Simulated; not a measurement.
Relaxed candidate structures of BN:

A. P4₂/mnm (No. 136), tP8, AFLOW prototype AB_tP8_136_g_f (as in BeO); a = b = 4.403 Å, c = 2.539 Å, α = β = γ = 90.00°; B 4g (0.174, 0.174, 0.500); N 4f (0.312, 0.312, 0.000); non-magnetic

B. P6₂22 (No. 180), hP6; a = b = 2.6001 Å, c = 5.8211 Å, α = β = 90.00°, γ = 120.00°; B 3d (0.500, 0.000, 0.500); N 3c (0.500, 0.000, 0.000); non-magnetic

C. R3m, hexagonal axes (No. 160), hR2; a = b = 2.5007 Å, c = 10.2978 Å, α = β = 90.00°, γ = 120.00°; N 3a (0.000, 0.000, 0.253); B 3a (0.000, 0.000, 0.920); non-magnetic

D. P6/mmm (No. 191), hP8; a = b = 4.934 Å, c = 4.201 Å, α = β = 90.00°, γ = 120.00°; B 2e (0.000, 0.000, 0.190); B 2c (0.333, 0.667, 0.000); N 1b (0.000, 0.000, 0.500); N 3f (0.000, 0.500, 0.000); ferromagnetic

E. P6₃mc (No. 186), hP12, AFLOW prototype AB_hP12_186_a2b_a2b (B6, as in SiC); a = 2.5495 Å, b = 2.5495 Å, c = 12.5434 Å, α = 90.00°, β = 90.00°, γ = 120.00°; B 2a (0.000, 0.000, 0.000); B 2b (0.333, 0.667, 0.333); B 2b (0.667, 0.333, 0.167); N 2a (0.000, 0.000, 0.374); N 2b (0.333, 0.667, 0.208); N 2b (0.667, 0.333, 0.042); non-magnetic

F. F-43m (No. 216), cF8, zinc blende type; a = b = c = 3.6097 Å, α = β = γ = 90.00°; N 4d (0.750, 0.750, 0.750); B 4a (0.000, 0.000, 0.000); non-magnetic

Question: Rank these by energy per atom (lowest first), as r2SCAN (plane waves to 500 eV, PAW, scalar-relativistic) gives it.

Answer: C (reference), F (+0.059 eV/atom), E (+0.065 eV/atom), A (+0.169 eV/atom), B (+1.054 eV/atom), D (+1.47 eV/atom)

Question: Give each candidate's band gap.

Answer: No gap: D. A: 5.32 eV (no spin-orbit coupling); B: 4.24 eV (no spin-orbit coupling); C: 4.80 eV (no spin-orbit coupling); E: 5.75 eV (no spin-orbit coupling); F: 5.00 eV (no spin-orbit coupling).

1 run with a doubtful electronic state, a coarser numerical grid, an end not at rest or a source that can't be used is left out. 5 other generated cells of layers, chains or molecules, poorly bound without dispersion, are left out. Each run could gain symmetry but not lose that of its start, so entries can be saddle points. From databases, or of a type measured for this composition: F-43m, cF8, zinc blende type, non-magnetic. C, reached from a generated cell, has the structure of rhombohedral BN, a known layered phase. The others are generated cells (placed on structure types or drawn at random) that were not matched to a known phase here. Each structure is listed in the lowest spin state found for it. Energies are at zero temperature and pressure, without zero-point motion. The runs use different k-meshes, so differences are rounded accordingly. Spin states reached: non-magnetic, ferromagnetic; non-magnetic ones ran without spin or lost their moments; spin orders were not searched systematically. C consists of flat layers held together largely by dispersion. Without a van der Waals term its layer spacing is poorly fixed, and its small lead over the dense phases F and E is uncertain and could change sign. Gaps of cells over 8 atoms come from the SCF mesh and high-symmetry points alone.
